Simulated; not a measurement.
With plane-wave PAW PBE, MgSc3N in the anti-perovskite structure (Pm-3m) relaxes to a = 4.522 Å. Mg has 12 nearest neighbours from 3.20 Å (cuboctahedral); N has 6 nearest neighbours from 2.26 Å (octahedral). Its formation energy from the elements is -0.79 eV/atom, with no fitted shifts.

Electronic character: metallic (no gap).

An equation-of-state fit gives a bulk modulus of 904 kbar.

The start of the workflow was typed in or built on a structure type; neither database checked (COD, Materials Project) lists it. Its standing as an ambient phase is unchecked. The PBE relaxation kept the symmetry of its start; its stability against distortions is not shown here. The run is not spin-polarised. The volume moved by 18 % from the start of the relaxation. The references are the lowest solids computed at this level, not always the standard phases (solids in place of the gases).

Potentials: the earlier of the program's two PAW sets.
